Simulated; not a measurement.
Input:

Input:
```yaml
crystal:
  lattice:
    - [3.5969581799, 0.0, 0.0]
    - [-1.7984790899, 3.1150571601, 0.0]
    - [0.0, 0.0, 5.8021205225]
  atoms:
    - { symbol: Al, position: [0.0, 0.0, 0.0] }
    - { symbol: Al, position: [0.0, 0.0, 0.5] }
    - { symbol: P, position: [0.3333333333, 0.6666666667, 0.25] }
    - { symbol: P, position: [0.6666666667, 0.3333333333, 0.75] }
kpoints:
  mp_grid: { grid: [13, 13, 7] }
basis: { xc_grid: 2 }
hamiltonian:
  xc: pbe
  pseudopotentials: { kind: paw }
scf:
  occupations: { method: gaussian, width: 0.05 }
relax:
  f_tol: 0.01
  max_steps: 60
  cell: { stress_tol: 0.015 }
output: { eigenvalues: true }
```

Output (shortened):

```
Pseudopotential: Al, paw, valence charge 3
Pseudopotential: P, paw, valence charge 5
Functional definition: PBE
Crystal: 4 atoms, lattice volume = 65.011 Å³
Basis set: ecut = 420 eV, 1243 PW (Γ), exchange–correlation on 50×50×80 points (8 copies of the dense FFT grid, shifted against one another)
Bands: 12, of which v1, the nominal top of the filled ones, is band 8 counted from 1 (7 counted from 0)
Symmetry: 24 space group operations
Space group: P63/mmc (ITA 194), of the structure as read, at distance tolerance 4.0e-5 Å
k-points: 84 of 1183
SCF iter   1: F=—  HF=-2587.889722 eV  |F-HF|=—  |Δ(HF+E_count)|=         —  Δρ=1.90e-3  dr2=1.73e-3  ethr=1.77e-3  ⟨swp⟩=6.7  Hψ=7736  notcnv=0
preconditioner: auto → none
SCF iter   2: F=—  HF=-2587.890054 eV  |F-HF|=—  |Δ(HF+E_count)|=   3.32e-4  Δρ=1.18e-3  dr2=7.52e-4  ethr=1.08e-5  ⟨swp⟩=2.2  Hψ=2241  notcnv=0
SCF iter   3: F=—  HF=-2587.890236 eV  |F-HF|=—  |Δ(HF+E_count)|=   1.82e-4  Δρ=3.34e-4  dr2=1.22e-4  ethr=4.70e-6  ⟨swp⟩=2.0  Hψ=1649  notcnv=0
SCF iter   4: F=—  HF=-2587.890192 eV  |F-HF|=—  |Δ(HF+E_count)|=   4.35e-5  Δρ=7.56e-5  dr2=4.80e-6  ethr=7.65e-7  ⟨swp⟩=2.8  Hψ=1719  notcnv=0
SCF iter   5: F=—  HF=-2587.890218 eV  |F-HF|=—  |Δ(HF+E_count)|=   2.60e-5  Δρ=2.05e-5  dr2=4.58e-7  ethr=3.00e-8  ⟨swp⟩=2.0  Hψ=1653  notcnv=0
SCF iter   6: F=-2587.890218 eV  HF=-2587.890218 eV  |F-HF|=6.04e-8  |Δ(HF+E_count)|=   8.14e-8  Δρ=9.20e-6  dr2=9.40e-8  ethr=6.25e-10  ⟨swp⟩=5.5  Hψ=5138  notcnv=0
SCF 1 converged in 6 iterations: F = -2587.890218 eV  dr2 = 9.40e-8
relax step   1: F+E_penalty+E_count = -2587.89021812 eV  Δ(F+E_penalty+E_count) = +0.000e0 eV  max|allowed force component| = 2.220e-16 eV/Å  Δτ_max = 0.0000 Å  P = -0.063 GPa  Ω = 65.011 Å³  (6 SCF iters, dr2 threshold 1.00e-7 eV, accepted)
Crystal: 4 atoms, lattice volume = 64.992 Å³
iter 1 solved again at ethr=5.68e-7 eV; its pass at ethr=3.10e-3 eV (dr2=9.08e-5 eV) is discarded
SCF iter   1: F=—  HF=-2587.890633 eV  |F-HF|=—  |Δ(HF+E_count)|=         —  Δρ=3.82e-4  dr2=7.25e-5  ethr=5.68e-7  ⟨swp⟩=2.8  Hψ=7812  notcnv=0
preconditioner: auto → none
SCF iter   2: F=—  HF=-2587.890647 eV  |F-HF|=—  |Δ(HF+E_count)|=   1.43e-5  Δρ=1.64e-4  dr2=1.07e-5  ethr=4.53e-7  ⟨swp⟩=2.0  Hψ=1620  notcnv=0
SCF iter   3: F=—  HF=-2587.890648 eV  |F-HF|=—  |Δ(HF+E_count)|=   1.11e-6  Δρ=4.11e-5  dr2=9.85e-7  ethr=6.72e-8  ⟨swp⟩=2.0  Hψ=1616  notcnv=0
SCF iter   4: F=-2587.890648 eV  HF=-2587.890648 eV  |F-HF|=6.19e-9  |Δ(HF+E_count)|=   3.24e-8  Δρ=6.91e-6  dr2=2.20e-8  ethr=2.50e-9  ⟨swp⟩=5.4  Hψ=4955  notcnv=0
SCF 2 converged in 4 iterations: F = -2587.890648 eV  dr2 = 2.20e-8
relax step   2: F+E_penalty+E_count = -2587.89064804 eV  Δ(F+E_penalty+E_count) = -4.299e-4 eV  max|allowed force component| = 1.018e-16 eV/Å  Δτ_max = 0.0000 Å  P = -0.008 GPa  Ω = 64.992 Å³  energy of the carried Pulay correction = +6.115e-6 eV  (4 SCF …
Crystal: 4 atoms, lattice volume = 64.988 Å³
iter 1 solved again at ethr=2.57e-9 eV; its pass at ethr=3.10e-3 eV (dr2=4.12e-7 eV) is discarded
SCF iter   1: F=—  HF=-2587.890628 eV  |F-HF|=—  |Δ(HF+E_count)|=         —  Δρ=2.87e-5  dr2=3.41e-7  ethr=2.57e-9  ⟨swp⟩=2.6  Hψ=7717  notcnv=0
preconditioner: auto → none
SCF iter   2: F=—  HF=-2587.890651 eV  |F-HF|=—  |Δ(HF+E_count)|=   2.30e-5  Δρ=1.31e-5  dr2=6.72e-8  ethr=2.13e-9  ⟨swp⟩=2.5  Hψ=1683  notcnv=0
SCF iter   3: F=—  HF=-2587.890651 eV  |F-HF|=—  |Δ(HF+E_count)|=   1.56e-8  Δρ=3.20e-6  dr2=9.13e-9  ethr=4.20e-10  ⟨swp⟩=2.0  Hψ=1679  notcnv=0
SCF iter   4: F=-2587.890651 eV  HF=-2587.890651 eV  |F-HF|=5.37e-11  |Δ(HF+E_count)|=   2.25e-9  Δρ=5.95e-7  dr2=1.77e-10  ethr=1.12e-11  ⟨swp⟩=5.1  Hψ=3807  notcnv=0
SCF 3 converged in 4 iterations: F = -2587.890651 eV  dr2 = 1.77e-10
relax step   3: F+E_penalty+E_count = -2587.89065072 eV  Δ(F+E_penalty+E_count) = -2.680e-6 eV  max|allowed force component| = 2.313e-16 eV/Å  Δτ_max = 0.0000 Å  P = -0.001 GPa  Ω = 64.988 Å³  energy of the carried Pulay correction = +7.086e-6 eV  (4 SCF …
Crystal: 4 atoms, lattice volume = 64.988 Å³
iter 1 solved again at ethr=1.93e-7 eV; its pass at ethr=3.10e-3 eV (dr2=3.08e-5 eV) is discarded
SCF iter   1: F=—  HF=-2587.890623 eV  |F-HF|=—  |Δ(HF+E_count)|=         —  Δρ=4.15e-6  dr2=3.91e-9  ethr=1.93e-7  ⟨swp⟩=3.1  Hψ=10862  notcnv=0
preconditioner: auto → none
SCF iter   2: F=—  HF=-2587.890646 eV  |F-HF|=—  |Δ(HF+E_count)|=   2.32e-5  Δρ=2.31e-6  dr2=2.56e-9  ethr=2.44e-11  ⟨swp⟩=3.2  Hψ=2234  notcnv=0
SCF iter   3: F=—  HF=-2587.890646 eV  |F-HF|=—  |Δ(HF+E_count)|=  1.47e-10  Δρ=1.60e-6  dr2=5.07e-10  ethr=1.60e-11  ⟨swp⟩=2.0  Hψ=1565  notcnv=0
SCF iter   4: F=—  HF=-2587.890646 eV  |F-HF|=—  |Δ(HF+E_count)|=   1.65e-9  Δρ=3.51e-7  dr2=9.15e-11  ethr=3.17e-12  ⟨swp⟩=2.0  Hψ=1678  notcnv=0
SCF iter   5: F=—  HF=-2587.890646 eV  |F-HF|=—  |Δ(HF+E_count)|=  9.09e-12  Δρ=1.68e-7  dr2=2.50e-11  ethr=1.00e-12  ⟨swp⟩=1.0  Hψ=1008  notcnv=0
SCF iter   6: F=—  HF=-2587.890646 eV  |F-HF|=—  |Δ(HF+E_count)|=  4.55e-12  Δρ=8.23e-8  dr2=5.80e-12  ethr=1.00e-12  ⟨swp⟩=1.0  Hψ=1008  notcnv=0
SCF iter   7: F=-2587.890646 eV  HF=-2587.890646 eV  |F-HF|=9.09e-13  |Δ(HF+E_count)|=  2.27e-12  Δρ=2.59e-8  dr2=5.49e-13  ethr=1.00e-12  ⟨swp⟩=5.9  Hψ=4873  notcnv=0
SCF 4 converged in 7 iterations: F = -2587.890646 eV  dr2 = 5.49e-13
relax step   4: F+E_penalty+E_count = -2587.89064650 eV  Δ(F+E_penalty+E_count) = +4.224e-6 eV  max|allowed force component| = 1.758e-16 eV/Å  Δτ_max = 0.0000 Å  P = -0.001 GPa  Ω = 64.988 Å³  stress off target by 8.71e-3 GPa  SCF on the basis re-selected at …
basis re-selected at this cell: Δ(F+E_penalty+E_count) = +4.224e-6 eV, ΔP = +0.000 GPa vs the last step
the relaxation is at rest under the 24 symmetry operations that the run kept from its start: a minimum is not shown …
SCF converged after 7 iterations
Stability not checked: this state was not tested for a lower state beside it, because too few of the mixer's solves of this state at the end of the SCF gave a …
Free energy (F): -2587.890646 eV
Harris-Foulkes:  -2587.890646 eV  (|F-HF|=9.09e-13)
Internal energy: -2587.888919 eV  (E = F + TS)
E sigma→0 (E₀):  -2587.889783 eV
Entropy (-TS):   -0.001727 eV (-0.432 meV/atom)
Fermi energy:    8.093867 eV
--- Per-component energies (eV) ---
  E_band       = 47.238204
  E_kinetic    = 190.189804
  E_local      = -80.699131  (includes V_loc(G=0)·N_el)
  E_nonlocal   = 87.174850
  E_hartree    = 27.450649
  E_xc         = -204.488406
  E_vxc        = -182.287600  (∫ρ·V_xc dr)
  E_paw        = -2073.042449  (= ΣΔE_a)
  E_vpaw       = -22.041025  (= ΣTr[D̂ρ^β])
  E_aug_tail   = 0.000002  (compensation charges beyond the density's cutoff)
  E_ewald      = -534.474238
  E_smearing   = -0.001727  (= −TS)
  E_closure    = 0.000000  (closes the sum)
  Σ components = -2587.890646   (vs F -2587.890646, Δ=0.00e0)
  [band-id]    e_kinetic+e_local+e_nonlocal+2·e_hartree+e_vxc+e_vpaw+e_augmentation_tail = 47.238199   (vs E_band 47.238204, Δ=-4.84e-6)
--- Forces (eV/Å), atoms counted from 1 ---
  atom   1  Al     0.00000000     0.00000000     0.00000000
  atom   2  Al     0.00000000     0.00000000     0.00000000
  atom   3  P      0.00000000     0.00000000     0.00000000
  atom   4  P      0.00000000     0.00000000     0.00000000
  max |Σ_I F_I| component: 3.70e-17 eV/Å
--- Stress (GPa, compression-positive) ---
        0.003053       0.000000       0.000000
        0.000000       0.003053       0.000000
        0.000000       0.000000      -0.008709
  P = ⅓ Tr σ = -0.0009 GPa (-0.009 kbar)
--- Band table (eV; the first three rows and the last of 84) ---
  k-point 0: bands = ["-5.0803", "-2.3433", "0.8154", "7.6150", "7.6150", "7.8650", "7.8650", "8.6718", "10.7509", "11.0678", "13.2812", "13.2812"]
  k-point 1: bands = ["-5.0013", "-2.6412", "1.2578", "7.6413", "7.6413", "7.8696", "7.8696", "7.9817", "10.8739", "11.0828", "12.9728", "12.9728"]
  k-point 2: bands = ["-4.7662", "-3.2469", "2.2933", "6.5966", "7.7096", "7.7096", "7.8726", "7.8726", "11.0128", "11.1150", "12.5334", "12.5334"]
  k-point 83: bands = ["-1.7315", "-1.6369", "1.5192", "1.9902", "3.0123", "3.0422", "7.2906", "7.5857", "9.8877", "10.9796", "11.5224", "11.7500"]
--- Relaxed structure (3 steps of the walk, 3 accepted, 1 SCFs on fresh bases) ---
  F+E_penalty+E_count = -2587.89064650 eV   max|allowed force component| = 1.758e-16 eV/Å   (the final SCF, on the basis selected at the relaxed cell)
  cell:  # Å, volume = 64.9883 Å³
    - [3.604080394767534, -2.8924566967924422e-11, 0.0]
    - [-1.8020401973587172, 3.1212251791645946, 0.0]
    - [0.0, 0.0, 5.777173786421735]
  atoms:
    - { symbol: Al, position: [0.0, 0.0, 0.0] }
    - { symbol: Al, position: [0.0, 0.0, 0.5] }
    - { symbol: P, position: [0.33333333333333326, 0.6666666666666667, 0.25] }
    - { symbol: P, position: [0.6666666666666666, 0.3333333333333333, 0.7500000000000001] }
```

Cost: very roughly 25 core-seconds on shared cores.

Space group P6_3/mmc (NiAs type). The start of the workflow was typed in or built on a structure type; neither database checked (COD, Materials Project) lists it. It is not the phase usual at ambient conditions (space group No. 216). The PBE relaxation kept the symmetry of its start; whether a distortion lowers the energy is not shown.

Potentials: the later of the program's two PAW sets.

The program is a plane-wave DFT code.
